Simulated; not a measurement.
Space group Pm-3m (No. 221); a = b = c = 2.5655 Å, α = β = γ = 90.00°

```
atom  site  symmetry       x       y       z
----  ----  --------  ------  ------  ------
Pd      1a      m-3m  0.0000  0.0000  0.0000
```

Q: Decompose the zone-centre vibrations into irreducible representations and say which are IR or Raman active.

A: Point group m-3m, 1 atom in the primitive cell, 3 modes. Γ = T1u. Acoustic: T1u. IR active: none. Raman active: none. Silent: none. (Labels as in phonopy's character tables, standard setting.)

Relaxed structure: PBEsol, not spin-polarised, no dispersion term. The cell is a decorated prototype, which may or may not be a known phase. Worked out with spglib and pymatgen to 0.01 Å.
